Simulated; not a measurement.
In DFT-r²SCAN with PAW potentials, SiOs in the CsCl type structure (Pm-3m) relaxes to a = 2.936 Å. Its formation energy from the elements is -0.34 eV/atom, with no fitted shifts.

Electronic character: metallic (no gap). Gap from r²SCAN with spin–orbit coupling: none (metallic).

The bulk modulus is 315 GPa. Bader charges are Si +1.08, Os -1.08 e.

The first step of the workflow began from a Materials Project structure, measured or hypothetical; the Crystallography Open Database copy checked does not list it. COD files the formula under space group No. 198, so this cell is another polymorph or a model. Its standing as an ambient phase is unchecked. The r²SCAN relaxation kept the symmetry of its start; whether a distortion lowers the energy is not shown. The run is not spin-polarised. The references are the lowest solids computed at this level, not always the standard phases. Spin–orbit coupling is left out wherever it is not named.

Potentials: the earlier of the program's two PAW sets. The files were generated under PBE; for other functionals the program regenerates the frozen cores, and for LDA and PBEsol the local potential too.
